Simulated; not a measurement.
Hf:
```yaml
crystal:
  lattice:
    - [-1.77223, 1.77223, 1.77223]
    - [1.77223, -1.77223, 1.77223]
    - [1.77223, 1.77223, -1.77223]
  atoms:
    - { symbol: Hf, position: [0.00000, 0.00000, 0.00000] }
```

Relaxed with PBE. Special points in fractions of this cell's reciprocal vectors: Γ (0.000, 0.000, 0.000); H (0.500, -0.500, 0.500); N (0.000, 0.000, 0.500); P (0.250, 0.250, 0.250).

### Question
List the band energies nearest the Fermi level at these points for the unnamed program at the PBE level (PAW).

### Answer
In eV from the Fermi level; about four levels below and three above (degenerate sets whole), none deeper than 8.9 eV; points with the same levels are listed once.

```tsv
k	below	above
Γ	-7.04	1.53 1.53 1.53
H	-2.59 -2.59	6.81 6.81 6.81
N	-3.38 -0.50	1.08 4.16 5.16
P	-0.65 -0.65 -0.65	5.32 5.32 5.75
```

Space group Im-3m (bcc (W type)). This is a known high-temperature phase of the composition, computed here at zero pressure and temperature. The cell was relaxed with PBE under the symmetry of its start. At this level the phase is mechanically unstable. The run is not spin-polarised. Scalar-relativistic: spin–orbit coupling is off unless named, which matters more the heavier the elements.

Potentials: the later of the program's two PAW sets.
